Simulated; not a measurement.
N2 on the (111) surface of Ag, space group Fm-3m (No. 225) (top face towards +c; held atoms: 1, 2, 3, 4), one molecule per 28.7 Å². Starting structure (upright, lowest atom N over a bridge Ag-Ag site; the molecule's atoms stand last):

```yaml
crystal:
  lattice:
    - [5.76066, 0.00000, 0.00000]
    - [-2.88033, 4.98888, 0.00000]
    - [0.00000, 0.00000, 23.80356]
  atoms:
    - { symbol: Ag, position: [0.33333, 0.16667, 0.33608] }
    - { symbol: Ag, position: [0.33333, 0.66667, 0.33608] }
    - { symbol: Ag, position: [0.83333, 0.16667, 0.33608] }
    - { symbol: Ag, position: [0.83333, 0.66667, 0.33608] }
    - { symbol: Ag, position: [0.66667, 0.33333, 0.43560] }
    - { symbol: Ag, position: [0.66667, 0.83333, 0.43560] }
    - { symbol: Ag, position: [0.16667, 0.33333, 0.43560] }
    - { symbol: Ag, position: [0.16667, 0.83333, 0.43560] }
    - { symbol: Ag, position: [0.00000, 0.50000, 0.53516] }
    - { symbol: Ag, position: [0.00000, 0.00000, 0.53516] }
    - { symbol: Ag, position: [0.50000, 0.50000, 0.53516] }
    - { symbol: Ag, position: [0.50000, 0.00000, 0.53516] }
    - { symbol: N, position: [0.25000, 0.50000, 0.65867] }
    - { symbol: N, position: [0.25000, 0.50000, 0.70488] }
```

Theory: DFT PBE+D3(BJ), scalar-relativistic, plane waves, PAW. Cutoff 420 eV; k points 4×4×1 on the computed 14-atom cell (Γ-centred); Gaussian smearing, width 0.10 eV; no spin polarisation. A dipole correction removes the field between periodic images along c.

E_ads is per molecule, from the clean relaxed slab and the free relaxed molecule; negative means bound; no zero-point or thermal terms, forces under 0.04 eV/Å, and the free molecule is spin-polarised where open-shell. Heights count from the highest slab atom.

Task: What does it relax to?

Result: E_ads = -0.09 eV; the molecule stays whole. Final structure after 5 steps:

```
Ag N
1.0
     5.76066    0.00000    0.00000
    -2.88033    4.98888    0.00000
     0.00000    0.00000   23.80356
Ag N
12 2
Direct
  0.33333 0.16667 0.33608
  0.33333 0.66667 0.33608
  0.83333 0.16667 0.33608
  0.83333 0.66667 0.33608
  0.66663 0.33327 0.43538
  0.66662 0.83333 0.43547
  0.16671 0.33341 0.43548
  0.16671 0.83333 0.43547
  0.99978 0.50001 0.53476
  0.99991 0.99981 0.53488
  0.50022 0.50001 0.53476
  0.50010 0.00020 0.53485
  0.24915 0.49830 0.67787
  0.25085 0.50170 0.72418
```

Each end is the local minimum that its start leads to.

Wall time of the runs, where recorded: PBE+D3(BJ) cell relaxation, 3.1 s; PBE+D3(BJ) single point (3 runs, 2 to 14 atoms), 2.4 to 20 s each; PBE+D3(BJ) relaxation (3 runs, 12 to 14 atoms), 25 s to 5.8 min each. They ran on 4 threads of Arm Neoverse V1 or Intel Xeon Platinum 8259CL (Skylake/Cascade Lake). Launch command: `dft run input.yaml --threads 4 --pin off --max-ram 10240MiB --backend cpu --events-out ev --progress --plain --runs-dir out`. This isn't a like-for-like benchmark. The hosts were shared, and the program was a development build.
